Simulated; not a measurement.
AgI:
Space group P6₃mc (No. 186); a = 4.650 Å, b = 4.650 Å, c = 7.595 Å, α = 90.00°, β = 90.00°, γ = 120.00°

```tsv
atom	site	symmetry	x	y	z
Ag	2b	3m.	0.3333	0.6667	0.0024
I	2b	3m.	0.3333	0.6667	0.3775
```

Relaxed with r²SCAN.

Give the optical modes at the zone centre with their infrared activity from DFPT, plane-wave PAW r²SCAN.

Transverse frequencies, without the LO–TO term; a row sums one degenerate level.

```csv
ω (cm⁻¹),degeneracy,IR ((D/Å)²/amu),activity,symmetry
18,2,0.00,IR-inactive,E2
72,1,0.00,IR-inactive,B1
96,1,1.20,IR,A1
97,2,2.27,IR,E1
103,2,0.00,IR-inactive,E2
116,1,0.00,IR-inactive,B1
```

How high does the top mode go among those that the LO–TO term moves?

116 cm⁻¹ for q along x, 116 cm⁻¹ for q along y, 115 cm⁻¹ for q along z.

Space group P6_3mc (wurtzite). The r²SCAN relaxation kept the symmetry of its start; of distortions, only those at the zone centre were tested. The run is not spin-polarised. Scalar-relativistic: spin–orbit coupling is off unless named, which matters more the heavier the elements.

Potentials: the earlier of the program's two PAW sets.
